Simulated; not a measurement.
SnSe (Cmcm), relaxed with PBE+D3(BJ) (plane waves, PAW): a = 3.969 Å, b = 11.117 Å, c = 6.217 Å, α = 90.00°, β = 90.00°, γ = 90.00°.

- gap (eV) = 0.37
- ΔH_f (eV/atom) = -0.32
- highest Γ mode, no LO–TO term (cm⁻¹) = 185
- electron conductivity mass (mₑ) = 0.42

**Question.** The same phase is relaxed and computed with r²SCAN+D4 in the same code. What are the cell and these values now?

**Answer.** a = 3.874 Å, b = 11.582 Å, c = 6.049 Å, α = 90.00°, β = 90.00°, γ = 90.00°.

- gap (eV) = 0.55
- ΔH_f (eV/atom) = -0.36
- highest Γ mode, no LO–TO term (cm⁻¹) = 203
- electron conductivity mass (mₑ) = 0.41

Not the usual ambient phase: SnSe, Cmcm (Sn on 4c, Se on 4c). Unstable at this level: SnSe, Cmcm (Sn on 4c, Se on 4c) with PBE+D3(BJ); SnSe, Cmcm (Sn on 4c, Se on 4c) with r²SCAN+D4. All cells were relaxed under the symmetry of their starts (and spin orders); stability against distortions was not tested throughout. Spin–orbit coupling is left out wherever it is not named.

Potentials: the later of the program's two PAW sets.

The program is a plane-wave DFT code.

Formation energies count from the lowest solids of the elements computed at the same level, not from gases.
